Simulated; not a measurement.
ZnSnP2:
Space group I-42d (No. 122); a = b = 5.572 Å, c = 11.183 Å, α = β = γ = 90.00°

```json
[
 {"atom": "Zn", "site": "4a", "symmetry": "-4..", "x": "0.0000", "y": "0.0000", "z": "0.0000"},
 {"atom": "Sn", "site": "4b", "symmetry": "-4..", "x": "0.0000", "y": "0.0000", "z": "0.5000"},
 {"atom": "P", "site": "8d", "symmetry": ".2.", "x": "0.2240", "y": "0.2500", "z": "0.1250"}
]
```
(The calculation used a cell of 8 atoms; values per cell refer to that cell.)

Relaxed at zero pressure with LDA (plane waves, PAW).

Problem. The volume is lowered by 6 % and shape and atoms relax at that volume. What pressure results, and how do the axes share the change?

Solution. 5.6 GPa; a -2.1 %, b -2.1 %, c -2.0 %; the energy rises by 21 meV/atom.

Problem. The gap sampled on the k-mesh is 0.81 eV before. And after?

Solution. 0.98 eV.

Problem. Give the new structure.

Solution. 
Space group I-42d (No. 122); a = 5.456 Å, b = 5.456 Å, c = 10.962 Å, α = 90.00°, β = 90.00°, γ = 90.00°

| atom | site | symmetry | x | y | z |
|---|---|---|---|---|---|
| Zn | 4a | -4.. | 0.0000 | 0.0000 | 0.0000 |
| Sn | 4b | -4.. | 0.0000 | 0.0000 | 0.5000 |
| P | 8d | .2. | 0.2219 | 0.2500 | 0.1250 |

The phase is kept; no other phase was compared at this pressure.

The LDA relaxation kept the symmetry of its start. Scalar-relativistic: spin–orbit coupling is off unless named, which matters more the heavier the elements.

Potentials: the later of the program's two PAW sets.
